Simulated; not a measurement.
Cu3Se2:
```xyz
10
Lattice="6.3293 0.0000 0.0000 0.0000 6.3293 0.0000 0.0000 0.0000 4.3256" Properties=species:S:1:pos:R:3 pbc="T T T"
Cu     3.1646     3.1646     0.0000
Cu     0.0000     0.0000     0.0000
Cu     0.9202     4.0849     3.2880
Cu     4.0849     5.4090     1.0376
Cu     5.4090     2.2444     3.2880
Cu     2.2444     0.9202     1.0376
Se     1.7085     4.8732     1.1441
Se     4.8732     4.6207     3.1816
Se     4.6207     1.4561     1.1441
Se     1.4561     1.7085     3.1816
```

Relaxed with r²SCAN. Special points in fractions of this cell's reciprocal vectors: Γ (0.000, 0.000, 0.000); X (0.000, 0.500, 0.000); M (0.500, 0.500, 0.000); Z (0.000, 0.000, 0.500); R (0.000, 0.500, 0.500); A (0.500, 0.500, 0.500).

Task: List the band energies nearest the Fermi level at these points for r²SCAN (plane waves, PAW).

Result: In eV from the Fermi level; about four levels below and three above (degenerate sets whole), none deeper than 8.9 eV; points with the same levels are listed once.

```csv
k,below,above
Γ,-1.00 -0.79 -0.79 -0.60,0.22 0.65 0.65
X,-0.30 -0.30 0.00 0.00,2.70 2.70 3.28 3.28
M,-0.76 -0.76 -0.23 -0.23,3.27 3.27 3.55 3.55
Z,-1.54 -1.54 -1.17 -0.27 -0.27,3.50 3.88 5.28
R,-1.49 -1.49 -0.95 -0.95,0.00 0.00 3.64 3.64
A,-1.01 -1.01 -0.91 -0.91,0.12 0.12 2.12 2.12
```

Space group P-42_1m. The workflow started from a Materials Project entry (that database holds measured and hypothetical structures alike); the Crystallography Open Database files this formula in space group No. 113, but the cells were not matched. Its standing as an ambient phase is unchecked. Symmetry was held in the r²SCAN relaxation; whether a distortion lowers the energy is not shown. The run is not spin-polarised. Spin–orbit coupling is left out wherever it is not named.

Potentials: the later of the program's two PAW sets.
